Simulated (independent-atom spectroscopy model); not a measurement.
**X-ray reflectivity of Cu / TaN / TiN / MgO**

Simulated: specular X-ray reflectivity by Parratt recursion with Névot-Croce roughness and Henke factors; no beam divergence or background; θ is the grazing angle of incidence, not 2θ. Photon energy 6930.3 eV; layers from the top.

```
layer  density (g/cm³)  thickness (nm)  roughness of its top (nm)
   Cu              7.7            7.44                       0.98
  TaN            12.92            48.3                       0.68
  TiN             4.47            3.08                       0.83
  MgO             3.58       substrate                       0.99
```

(θ (°), log₁₀ R): (0.070, 0.00), (0.090, -0.01), (0.110, -0.01), (0.130, -0.01), (0.150, -0.01), (0.170, -0.01), (0.190, -0.01), (0.210, -0.02), (0.230, -0.02), (0.250, -0.02), (0.270, -0.02), (0.290, -0.02), (0.310, -0.03), (0.330, -0.03), (0.350, -0.04), (0.370, -0.04), (0.390, -0.05), (0.410, -0.06), (0.430, -0.07), (0.450, -0.10), (0.470, -0.13), (0.490, -0.20), (0.510, -0.34), (0.530, -0.67), (0.550, -1.27), (0.570, -2.16), (0.590, -2.52), (0.610, -2.21), (0.630, -2.24), (0.650, -1.80), (0.670, -1.78), (0.690, -1.96), (0.710, -1.71), (0.730, -1.70), (0.750, -1.96), (0.770, -1.89), (0.790, -1.77), (0.810, -1.95), (0.830, -2.21), (0.850, -2.06), (0.870, -2.02), (0.890, -2.30), (0.910, -2.59), (0.930, -2.40), (0.950, -2.39), (0.970, -2.73), (0.990, -3.23), (1.010, -2.94), (1.030, -2.88), (1.050, -3.27)

The reflectivity stays below one half from 0.51° on. Away from its ends the grid shows 7 minima deeper than 0.02 in log₁₀ R, and log₁₀ R is -3.3 at 1.05°.
